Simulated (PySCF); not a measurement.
## CH6Cl2InN (SMILES N.[CH3][In]([Cl])[Cl]): values from several kinds of calculation

```
quantity                         value                       level  conditions
--------------------------  ----------  --------------------------  ----------
dipole moment                   5.95 D  CAM-B3LYP/def2-TZVP, PySCF         [1]
dipole moment                   5.81 D        PBE/def2-TZVP, PySCF         [1]
highest occupied level        -9.21 eV  CAM-B3LYP/def2-TZVP, PySCF         [1]
highest occupied level        -6.63 eV        PBE/def2-TZVP, PySCF         [1]
mean static polarisability  83.3 bohr³  CAM-B3LYP/def2-TZVP, PySCF         [1]
mean static polarisability  88.4 bohr³        PBE/def2-TZVP, PySCF         [1]
orbital gap                    9.23 eV  CAM-B3LYP/def2-TZVP, PySCF         [1]
orbital gap                    4.86 eV        PBE/def2-TZVP, PySCF         [1]
```

[1] gas phase, geometry B3LYP-D3(BJ)/def2-SVP.

Read each number with its level of theory.
